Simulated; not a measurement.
## How far is this La3HfO from the hull?

Theory: DFT PBE, scalar-relativistic, plane waves, PAW. Settings: cutoff 420 eV, Γ-centred meshes spaced at most about 0.3 Å⁻¹, and about 0.25 Å⁻¹ or finer for metals (2π included), Gaussian smearing. No spin polarisation.

The zero of energy is the elements' standard structures at the same level (O₂ as a molecule); no fitted shifts are applied.

Temperature and zero-point effects are left out. Spin–orbit coupling, which can matter for Hf, is left out. A magnetic state wasn't ruled out in cells without spin, among them La3HfO Pm-3m.

The competitors are the elements and 5 reference phases of this chemical system (from databases or known types: HfO2, La2Hf2O7, La2O3, LaO, LaO2), relaxed at the same level; other known phases may be missing.

The candidate was reached from: Nd3InN type (Pm-3m).

```xyz
5
Lattice="5.0791 0.0000 0.0000 0.0000 5.0791 0.0000 0.0000 0.0000 5.0791" Properties=species:S:1:pos:R:3 pbc="T T T"
La    2.5396    2.5396    0.0000
La    0.0000    2.5396    2.5396
La    2.5396    0.0000    2.5396
Hf    0.0000    0.0000    0.0000
O     2.5396    2.5396    2.5396
```

The lowest competing mixture at this composition:

```tsv
phase	space group	source	share of atoms	ΔE_f (eV/atom)
La	-	element	0.4667	0.000
Hf	-	element	0.2000	-0.0012
La2O3	Ia-3 (No. 206)	COD	0.3333	-3.419
```

The lowest database cell of Hf (-0.0012) lies slightly below the reference, hence the non-zero entry.

Q: What are the hull's energy here, the candidate's formation energy and its margin?

A: The hull lies at -1.140 eV/atom, the weighted sum of the last column. The candidate has -1.008 eV/atom, which is 132 meV/atom above it. The candidate matches no cell in the subsets of the Crystallography Open Database and the Materials Project at hand. It is metastable at best. Whether it is a true minimum wasn't tested by phonons. It has the antiperovskite type.
